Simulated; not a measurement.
The relaxed structure here is a generated cell of Hf: the first start was made by placing the elements on the sites of a structure type, and the end was not matched to a known phase here, so it may be hypothetical. Known forms of Hf include space group No. 194.

A relaxed structure of Hf. Calculation: PBEsol (plane waves to 420 eV, PAW, scalar-relativistic).

```
CELL_PARAMETERS angstrom
      4.10795     2.37173     3.00766
     -4.10795     2.37173     3.00766
      0.00000    -4.74345     3.00766
ATOMIC_POSITIONS crystal
  Hf 0.53801 0.28051 0.99988
  Hf 0.41312 0.77700 0.05776
  Hf 0.77700 0.05776 0.41312
  Hf 0.28051 0.99988 0.53801
  Hf 0.05776 0.41312 0.77700
  Hf 0.99988 0.53801 0.28051
  Hf 0.91213 0.91213 0.91213
  Hf 0.53650 0.53650 0.53650
```

Question: Determine the symmetry and give the standard cell with its independent sites.

Answer: Space group R3, hexagonal axes (No. 146); a = b = 8.2159 Å, c = 9.0230 Å, α = β = 90.00°, γ = 120.00°

```tsv
atom	site	symmetry	x	y	z
Hf	9b	1	0.2652	0.2729	0.2728
Hf	9b	1	0.3305	0.0249	0.0826
Hf	3a	3.	0.0000	0.0000	0.9121
Hf	3a	3.	0.0000	0.0000	0.5365
```

Question: Give the shortest distances between elements (the closest pairs, up to four, under 3.6 Å).

Answer: Hf–Hf 2.91 Å.

```json
{
 "volume_per_atom": "21.98 Å³",
 "band_gap": "no gap (metallic)",
 "Density of states at the Fermi level": "about 0.90 states/eV/atom (0.05 eV Fermi–Dirac broadening, 9×9×9 k-mesh)"
}
```

No spin polarisation in the result.

It was reached from a disturbed copy of a Pm-3n (No. 223) cell, against which it lies -0.12 eV/atom.
